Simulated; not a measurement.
Ti₂CFO:
```
CELL_PARAMETERS angstrom
      3.01015     0.00000     0.00000
     -1.50507     2.60686     0.00000
      0.00000     0.00000    36.00000
ATOMIC_POSITIONS crystal
  O  0.00000 0.00000 0.43570
  Ti 0.33333 0.66667 0.46123
  C  0.66667 0.33333 0.49835
  Ti 0.00000 0.00000 0.52993
  F  0.33333 0.66667 0.56430
```
The layer is periodic in x and y and isolated along z.

Relaxed with r²SCAN+D4.

Tabulate the total density of states from r²SCAN+D4 (plane waves, PAW).

States/eV per cell of 5 atoms, means over 0.25 eV bins, energy of the bin centre from the Fermi level.

```tsv
E (eV)	total
-7.85	6.89
-7.60	7.79
-7.35	1.22
-7.10	0.00
-6.85	0.00
-6.60	0.00
-6.35	1.16
-6.10	1.87
-5.85	3.25
-5.60	1.80
-5.35	5.34
-5.10	4.25
-4.85	5.07
-4.60	1.26
-4.35	2.45
-4.10	3.30
-3.85	1.29
-3.60	3.03
-3.35	2.74
-3.10	3.10
-2.85	2.98
-2.60	3.37
-2.35	1.09
-2.10	0.66
-1.85	0.00
-1.60	0.00
-1.35	0.00
-1.10	0.00
-0.85	0.00
-0.60	0.00
-0.35	2.16
-0.10	2.06
0.15	2.54
0.40	2.04
0.65	1.85
0.90	2.26
1.15	2.25
1.40	3.92
1.65	8.02
1.90	6.08
2.15	4.74
2.40	2.23
2.65	8.01
2.90	2.72
3.15	5.27
3.40	1.15
3.65	0.83
3.90	2.00
4.15	2.62
```

Space group P3m1 (Janus MXene-type). The layer was typed in or built on a layer type; whether it exists free-standing was not checked. The r²SCAN+D4 relaxation kept the symmetry of its start; whether a distortion lowers the energy is not shown. The workflow began spin-polarised and lost its moments. The compound may be a true metal, but semilocal functionals without U, or a wrong spin order, can also close a gap.

Potentials: the later of the program's two PAW sets.
